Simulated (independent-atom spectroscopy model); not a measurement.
## X-ray reflectivity of AlAs / SiC

Calculated: specular X-ray reflectivity by Parratt recursion with Névot-Croce roughness and Henke factors; no beam divergence or background; θ is the grazing angle of incidence, not 2θ. Photon energy 17479.3 eV; layers from the top.

```
layer  density (g/cm³)  thickness (nm)  roughness of its top (nm)
 AlAs             3.69            1.86                       0.25
  SiC             3.21       substrate                       0.25
```

(θ (°), log₁₀ R): (0.100, -0.02), (0.150, -1.24), (0.200, -1.94), (0.250, -2.40), (0.300, -2.75), (0.350, -3.03), (0.400, -3.27), (0.450, -3.48), (0.500, -3.67), (0.550, -3.84), (0.600, -4.00), (0.650, -4.15), (0.700, -4.30), (0.750, -4.44), (0.800, -4.58), (0.850, -4.72), (0.900, -4.85), (0.950, -4.99), (1.000, -5.12), (1.050, -5.24), (1.100, -5.36), (1.150, -5.48), (1.200, -5.59), (1.250, -5.69), (1.300, -5.79), (1.350, -5.89), (1.400, -5.97), (1.450, -6.06), (1.500, -6.14), (1.550, -6.22), (1.600, -6.31), (1.650, -6.39), (1.700, -6.48), (1.750, -6.57), (1.800, -6.67), (1.850, -6.76), (1.900, -6.87), (1.950, -6.97), (2.000, -7.08), (2.050, -7.19), (2.100, -7.30), (2.150, -7.41), (2.200, -7.51), (2.250, -7.62), (2.300, -7.72), (2.350, -7.82), (2.400, -7.91), (2.450, -8.00), (2.500, -8.09), (2.550, -8.18), (2.600, -8.26), (2.650, -8.35), (2.700, -8.44), (2.750, -8.53), (2.800, -8.63), (2.850, -8.73), (2.900, -8.84), (2.950, -8.94)

The reflectivity stays below one half from 0.15° on. Away from its ends the grid shows no minima deeper than 0.02 in log₁₀ R, and log₁₀ R is -8.9 at 2.95°.
